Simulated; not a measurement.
**Formation energy of CdI2-type RaF₂**

Level of theory: DFT, PBEsol, scalar-relativistic, no spin polarisation; plane waves to 600 eV with PAW datasets, Γ-centred 6×6×4 mesh, 0.05 eV Gaussian smearing; PAW files: the program's generated set soft_2.

The start was a prototype's sites filled with these elements. The Crystallography Open Database lists the compound in space group Fm-3m, so this is a trial structure.

Symmetry: P-3m1, No. 164, trigonal system. Conventional cell: a = 4.295 Å, b = 4.295 Å, c = 6.739 Å, α = 90.00°, β = 90.00°, γ = 120.00°. Ra (site symmetry -3m) is surrounded by 6 F at 2.66 Å. F (site symmetry 3m) has 3 Ra at 2.66 Å as nearest neighbours. (Shells end 15 % past the nearest neighbour.)

The elements were computed in their standard states (gases as isolated molecules) with the same datasets, cutoff and functional (metals past bismuth relaxed, though not below 94.5 % of their measured volumes, the rest of the way estimated from pressure and bulk modulus). Absolute energies hang on the potentials; compare differences alone.

Energy of the relaxed cell (3 atoms, smearing extrapolated to zero): -16791.435 eV. Elements, in eV/atom: Ra -15185.392, F -797.653.

Problem. What is the formation energy?

Solution. [-16791.435 − (1 × -15185.392 + 2 × -797.653)] / 3 = -3.58 eV/atom, or -345 kJ per mole of atoms.

The value is for 0 K, without zero-point energy and without any correction for the binding of gas molecules. Uncorrected semilocal values for oxides, chalcogenides and halides often miss by tenths of an eV an atom. A negative value shows stability against the elements alone, not against other compounds or structures.

Formal charges Ra²⁺, F⁻ balance and leave closed shells on every ion, so a band insulator is expected, and the gap is 5.34 eV.

Semilocal functionals underestimate band gaps, commonly by a third or more. Spin–orbit coupling, which matters for such heavy elements, is left out. The program warned that the potential is rough where the density is thin (voids or gaps), so long spacings are poorly fixed. The structure is built of weakly bound layers, and this functional has no dispersion term, so their spacing and all that hangs on it (volume, the soft elastic constants, low modes, dielectric constants) are poorly given.

Wall times with 3 atoms in the input, where recorded: PBEsol single point, 15 s; PBEsol fixed-volume relaxation (4 runs), 15 to 18 s each. They ran on 4 threads of Arm Neoverse N1. Launch command: `dft run input.yaml --threads 4 --pin off --max-ram 4096MiB --backend cpu --events-out ev --progress --plain --runs-dir out`. This isn't a like-for-like benchmark. The hosts were shared, so the times are rough. The program was a development build.
